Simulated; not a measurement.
**PtAs2 (space group Pa-3): frozen-phonon scan**

Starting cell, PtAs2 (space group Pa-3):

```
CELL_PARAMETERS angstrom
      5.94345     0.00000     0.00000
      0.00000     5.94345     0.00000
      0.00000     0.00000     5.94345
ATOMIC_POSITIONS crystal
  As 0.38305 0.38305 0.38305
  As 0.61695 0.61695 0.61695
  As 0.11695 0.61695 0.88305
  As 0.88305 0.38305 0.11695
  As 0.88305 0.11695 0.61695
  As 0.11695 0.88305 0.38305
  As 0.61695 0.88305 0.11695
  As 0.38305 0.11695 0.88305
  Pt 0.00000 0.00000 0.00000
  Pt 0.50000 0.00000 0.50000
  Pt 0.50000 0.50000 0.00000
  Pt 0.00000 0.50000 0.50000
```

A phonon eigenvector at Γ is frozen into this cell: atom i moves by Q times the vector below, so Q is the largest atomic displacement, in Å. The cell is held. It is one choice among 3 degenerate patterns.

```tsv
atom	x	y	z
As1	-0.405	-0.478	0.779
As2	-0.405	-0.478	0.779
As3	-0.405	-0.478	-0.779
As4	-0.405	-0.478	-0.779
As5	-0.405	0.478	-0.779
As6	-0.405	0.478	-0.779
As7	-0.405	0.478	0.779
As8	-0.405	0.478	0.779
Pt9	0.311	0.067	0.435
Pt10	0.311	0.067	-0.435
Pt11	0.311	-0.067	-0.435
Pt12	0.311	-0.067	0.435
```

Calculation: LDA (plane waves to 420 eV, PAW, scalar-relativistic). k mesh 5×5×5 (Γ-centred), Fermi-Dirac smearing 0.05 eV. E stands for the smeared free energy. Compression counts positive. As the smearing reaches across the gap at some points, energies and forces of such displacements shift with the k mesh and the smearing. PtAs2 is run without spin polarisation. PtAs2 was relaxed with its symmetry unable to fall. Spin-orbit coupling is left out, though Pt is heavy. The zero of ΔE is the undisplaced structure.

| Q (Å) | ΔE (meV/cell) | P (GPa) | −dE/dQ from forces (eV/Å) |
|---|---|---|---|
| -0.280 | 7724 | 20.1 | 61.705 |
| -0.233 | 5175 | 13.6 | 47.935 |
| -0.187 | 3218 | 8.5 | 36.226 |
| -0.140 | 1771 | 4.7 | 26.006 |
| -0.093 | 775 | 2.1 | 16.809 |
| -0.047 | 192 | 0.5 | 8.252 |
| 0.000 | 0 | 0.0 | 0.000 |
| 0.047 | 192 | 0.5 | -8.252 |
| 0.093 | 775 | 2.1 | -16.809 |
| 0.140 | 1771 | 4.7 | -26.006 |
| 0.187 | 3218 | 8.5 | -36.226 |
| 0.233 | 5175 | 13.6 | -47.935 |
| 0.280 | 7724 | 20.1 | -61.705 |

What the scan shows:

The energy at Q = 0.280 Å is 7724 meV/cell. Space group of the distorted cell: Pca2_1 (No. 29), lowered from Pa-3. Symmetry of the curve: even: the same for both signs. Shape of the curve: a single well with its minimum at or next to zero displacement. Harmonic wavenumber from the curvature (finite differences): 241 cm⁻¹. Wavenumber by perturbation theory (DFPT, on another k mesh): 240 cm⁻¹.

(A displaced cell: forces are minus the slopes of the energy, force constants its curvatures, and phonons follow from these.)
